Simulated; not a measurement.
Mg2Si:
```
CELL_PARAMETERS angstrom
      0.00000     3.16855     3.16855
      3.16855     0.00000     3.16855
      3.16855     3.16855     0.00000
ATOMIC_POSITIONS crystal
  Si 0.00000 0.00000 0.00000
  Mg 0.25000 0.25000 0.25000
  Mg 0.75000 0.75000 0.75000
```

Relaxed with HSE06. Special points in fractions of this cell's reciprocal vectors: Γ (0.000, 0.000, 0.000); X (0.500, 0.000, 0.500); U (0.625, 0.250, 0.625); K (0.375, 0.375, 0.750); L (0.500, 0.500, 0.500); W (0.500, 0.250, 0.750).

List the band energies nearest the valence-band maximum at these points for the unnamed program at the HSE06 level (PAW).

In eV from the valence-band maximum; about four levels below and three above (degenerate sets whole), none deeper than 8.9 eV; points with the same levels are listed once.

```
k                    below                above
-  -----------------------  -------------------
Γ           0.00 0.00 0.00  2.54 3.15 3.15 3.15
X  -8.01 -4.94 -2.17 -2.17  0.56 0.89 8.93 8.93
U  -8.03 -4.45 -3.81 -1.81       1.14 3.61 6.66
L  -8.64 -5.32 -0.78 -0.78       1.85 3.12 3.12
W  -7.95 -3.98 -3.98 -2.92       3.18 4.28 4.28
```

Space group Fm-3m (fluorite or antifluorite type). The cell was relaxed with HSE06 under the symmetry of its start. The hybrid was solved on a coarse mesh, the path and, where they were found, the r²SCAN edge points; its band edges are the extreme levels among these.

Potentials: the later of the program's two PAW sets.
